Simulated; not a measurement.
Property card for BaMg2Sb2

BaMg₂Sb₂:
```xyz
5
Lattice="4.8131 0.0000 0.0000 -2.4066 4.1683 0.0000 0.0000 0.0000 8.1902" Properties=species:S:1:pos:R:3 pbc="T T T"
Mg     0.0000     2.7789     5.1091
Mg     2.4066     1.3894     3.0812
Sb     0.0000     2.7789     2.1891
Sb     2.4066     1.3894     6.0011
Ba     0.0000     0.0000     0.0000
```

Space group P-3m1 (No. 164); conventional cell a = 4.813 Å, b = 4.813 Å, c = 8.190 Å, α = 90.00°, β = 90.00°, γ = 120.00°.

Method: plane-wave PAW PBE. Structure relaxed to zero pressure with the same functional. Other levels are named where they apply.

### Cell and energy

- Volume per atom = 32.86 Å³
- Density = 4.34 g/cm³
- Formation energy from the elements (no fitted shifts) = -0.79 eV/atom

### Electronic structure

Band gap: 0.90 eV (indirect)
Valence-band maximum: at Γ
Conduction-band minimum: at M (3 equivalent valleys)
Smallest direct gap on the standard path: 1.47 eV
Electron effective mass: 0.13, 0.87, 1.6 mₑ (principal values)
Hole effective mass, band 1 of 2 at the edge: 0.10 along x, 0.63 along z (mₑ)
Hole effective mass, band 2 of 2 at the edge: 0.58 along x, 0.63 along z (mₑ)

### Mechanics

- Bulk modulus (Birch–Murnaghan fit) = 36.2 GPa
- Pressure derivative B′ = 4.3

The workflow started from an entry of the Crystallography Open Database (COD). Whether it is the stable phase at ambient conditions was not checked. The cell was relaxed with PBE under the symmetry of its start; its stability against distortions is not shown here. The references are the lowest solids computed at this level, not always the standard phases. Spin–orbit coupling is left out wherever it is not named.

Potentials: the later of the program's two PAW sets.
